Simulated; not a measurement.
Values for one crystal, relaxed and computed with LDA (plane waves, PAW); other levels are named.

```yaml
volume_per_atom: 19.13 Å³
band_gap: 0.89 eV (indirect)
electron_effective_mass: 0.39, 0.50, 1.7 mₑ (principal values)
hole_effective_mass: 0.17 mₑ (isotropic)
Bulk modulus (Birch–Murnaghan fit): 30.8 GPa
Formation energy from the elements (no fitted shifts): -149 kJ/mol of atoms
conduction_band_minimum: on the Γ–H line, 83 % of the way from Γ (6 equivalent valleys)
```

Question: Pick the material that matches.
A. Ca3V2O8, C2/m (Pearson symbol mS26)
B. KAlH4, I4_1/a (K on 4b, H on 16f, Al on 4a)
C. Sr3Ta2ZnO9, P-3m1 (Pearson symbol hP15)
D. K2Sn2O3, I2_13 (K on 8a, Sn on 8a, O on 12b)

Answer: D, K2Sn2O3, I2_13 (K on 8a, Sn on 8a, O on 12b)

The first step of the workflow began from a Materials Project structure, measured or hypothetical; the Crystallography Open Database copy checked does not list it. COD files the formula under space group No. 166, so this cell is another polymorph or a model. Whether it is the stable phase at ambient conditions was not checked. The cell was relaxed with LDA under the symmetry of its start; its stability against distortions is not shown here. The references are the lowest solids computed at this level, not always the standard phases (solids in place of the gases). Scalar-relativistic: spin–orbit coupling is off unless named, which matters more the heavier the elements.

Potentials: the later of the program's two PAW sets.
